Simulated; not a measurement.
**YSi2Rh3: energy from the work of forces and stress**

```
Y Si Rh
1.0
     5.47194    0.00000    0.00000
    -2.73597    4.73884    0.00000
     0.00000    0.00000    3.60374
Y Si Rh
1 2 3
Direct
  0.00000 0.00000 0.00000
  0.66667 0.33333 0.00000
  0.33333 0.66667 0.00000
  0.00000 0.50000 0.50000
  0.50000 0.50000 0.50000
  0.50000 0.00000 0.50000
```

Computed with DFT PBEsol, scalar-relativistic, plane waves, PAW.

Cutoff 420 eV; k points 9×9×10 on the computed 6-atom cell (Γ-centred); Gaussian smearing, width 0.10 eV; no spin polarisation.

At the start the stress (GPa, compression positive, xx yy zz yz xz xy) is 0.19 0.19 2.65 0.00 0.00 0.00 and all forces are under 0.005 eV/Å. Each variant moves atoms by u and then strains the cell by ε, so an atom ends at (r + u)(1 + ε); shears are tensor components, each standing twice in ε. The starting volume is 93.45 Å³.

Variant 1: strain (xx yy zz yz xz xy, %) -0.21 -0.21 -9.21 0.00 0.00 0.00. There the stress is 20.07 20.07 50.08 0.00 0.00 0.00 GPa.

Variant 2: strain (xx yy zz yz xz xy, %) 3.64 3.64 0.64 0.00 0.00 0.00. There the stress is -12.95 -12.95 -7.89 0.00 0.00 0.00 GPa.

Variant 3: strain (xx yy zz yz xz xy, %) -2.70 -2.70 3.30 0.00 0.00 0.00. There the stress is 8.19 8.19 -3.03 0.00 0.00 0.00 GPa.

Variant 4: strain (xx yy zz yz xz xy, %) 5.38 5.38 -3.62 0.00 0.00 0.00. There the stress is -13.05 -13.05 2.09 0.00 0.00 0.00 GPa.

Q: Estimate each change of free energy from forces and stresses by the trapezoid rule along the path (r + tu)(1 + tε), t from 0 to 1, and compare with the computed change.

A: The derivative of the energy along the path is −F·u(1 + tε) for the atoms and −V σ(1 + tε)⁻¹ : ε for the cell, with F, σ and V taken at t (σ positive in compression; 1 eV/Å³ = 160.2 GPa). Averaging t = 0 and t = 1 gives, in meV per atom:
| variant | work on atoms | work on cell | sum | computed |
| --- | --- | --- | --- | --- |
| 1 | 0.0 | 238.9 | 238.9 | 224.7 |
| 2 | 0.0 | 48.9 | 48.9 | 51.7 |
| 3 | 0.0 | 22.5 | 22.5 | 21.5 |
| 4 | 0.0 | 77.1 | 77.1 | 84.4 |

The rule is exact for a quadratic energy surface and overshoots a term ct³ by c/2, so the difference between the last two columns measures the net anharmonic part along the path (terms of opposite sign can cancel, and the finite basis adds a little): 4 to 9 % here.

Time and hardware: 5 timed runs behind this (PBEsol single point; inputs of 6 atoms) took 27 to 39 s of wall time each (median 31 s), on one thread (processor not recorded). The program was a development build.
